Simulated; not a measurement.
Task: Li (fcc (Cu type), Fm-3m) is relaxed with plane-wave PAW r²SCAN. What lattice parameters of the conventional cell result?

Result: a = 4.375 Å.

The first step of the workflow began from a Materials Project structure, measured or hypothetical; the Crystallography Open Database files this formula in space group No. 225, but the cells were not matched. It is not the phase usual at ambient conditions (space group No. 229). The cell was relaxed with r²SCAN under the symmetry of its start; whether a distortion lowers the energy is not shown.

Potentials: the earlier of the program's two PAW sets.
